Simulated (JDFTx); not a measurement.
System: CdAu(010) (Pmma bulk; lattice of mp-1404, not re-optimised at this level), 1x1 cell of 8 atoms in 4 planes (Au/Cd outermost, slab composition Cd4Au4), area 15.82 Å² a face, 7.2 Å between the outermost planes in a cell 23.2 Å high; k mesh 8×4×1, Fermi width 0.01 Ha, no spin polarisation. Whether this polymorph is the ambient one wasn't checked.

All numbers are PBE, GBRV ultrasoft potentials, plane waves to 20/100 Ha results from JDFTx (a modified build), not measurements. Vacuum. The outer atoms relax from bulk positions, keeping the cell's symmetry; the lattice is not PBE's own optimum in this code, and that strain can shift the moves by a few hundredths of an ångström. Input:

```
lattice \
  5.7345817951 0.0000000000 0.0000000000 \
  0.0000000000 9.8502919109 0.0000000000 \
  0.0000000000 0.0000000000 43.8416460913
coords-type Lattice
ion Au 0.5000000000 0.8177100000 -0.1544224140 1
ion Au 0.5000000000 0.1822900000 -0.0514741380 0
ion Au 0.5000000000 0.8177100000 0.0514741380 0
ion Au 0.5000000000 0.1822900000 0.1544224140 1
ion Cd 0.0000000000 0.3127300000 -0.1544224140 1
ion Cd 0.0000000000 0.6872700000 -0.0514741380 0
ion Cd 0.0000000000 0.3127300000 0.0514741380 0
ion Cd 0.0000000000 0.6872700000 0.1544224140 1
ion-species pseudo/au_pbe_v1.upf
ion-species pseudo/cd_pbe_v1.upf
elec-cutoff 20 100
elec-ex-corr gga-PBE
coulomb-interaction Slab 001
coulomb-truncation-embed 0 0 0
kpoint-folding 8 4 1
elec-smearing Fermi 0.01
lcao-params 10
elec-n-bands 61
electronic-scf nIterations 100 energyDiffThreshold 1e-07
ionic-minimize nIterations 10 energyDiffThreshold 1e-5 knormThreshold 4e-4
dump-name vac.$VAR
dump End State Ecomponents EigStats BandEigs Forces ElecDensity IonicPositions Fillings Kpoints Dtot
```

Question: How far do the free atoms of the upper face move along the normal, and how much energy is released?

Answer: Cd (atom 8) 0.22 Å, Au (atom 4) 0.06 Å (positive: outward). The free energy falls by 0.108 eV per cell, 55 mJ/m².
